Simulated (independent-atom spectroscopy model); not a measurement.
## WSe₂: calculated X-ray and electron spectroscopy data

Density 9.32 g/cm³ (nominal value); formula mass 342 g/mol; mass fractions W 53.8 %, Se 46.2 %.

**Microprobe k-ratios.** k-ratios are calculated against notional pure-element standards by Monte Carlo with 8000 tracks; absorption is included, secondary fluorescence is not, and H to Be give no line.

Beam 15 keV at normal incidence, take-off angle 40°.

| line | mass share (%) | k-ratio | k / mass fraction | escaping fraction | mean depth (nm) |
| --- | --- | --- | --- | --- | --- |
| W Mα | 53.8 | 0.371 | 0.69 | 0.54 | 200 |
| Se Lα | 46.2 | 0.440 | 0.95 | 0.67 | 200 |

**Electron backscattering and penetration.** Simulated by single-scattering Monte Carlo in a thick homogeneous target (6000 tracks per energy, so values carry statistical noise): Dirac partial-wave elastic cross sections of free atoms and continuous slowing down by the Joy-Luo formula, without straggling or secondary electrons. Tracks are followed down to 3 % of the beam energy or 100 eV, whichever is larger.

Beam tilt 60° from the normal.

```
beam (keV)  backscatter coefficient  mean exit energy / beam energy  depth holding 99 % of tracks (nm)  median deposition depth (nm)  radius holding 90 % of exits (nm)
         7                     0.57                            0.79                                180                            46                                110
        20                     0.58                            0.82                                970                           250                                540
        50                     0.60                            0.83                               4300                          1100                               2300
```

Run times: of two timed runs behind this, the shorter needed 0.5 s of wall time and the longer 1.9 s, on one thread of Intel Xeon at 2.6 GHz (Ice Lake). The hosts were shared with other jobs, which can slow a run.
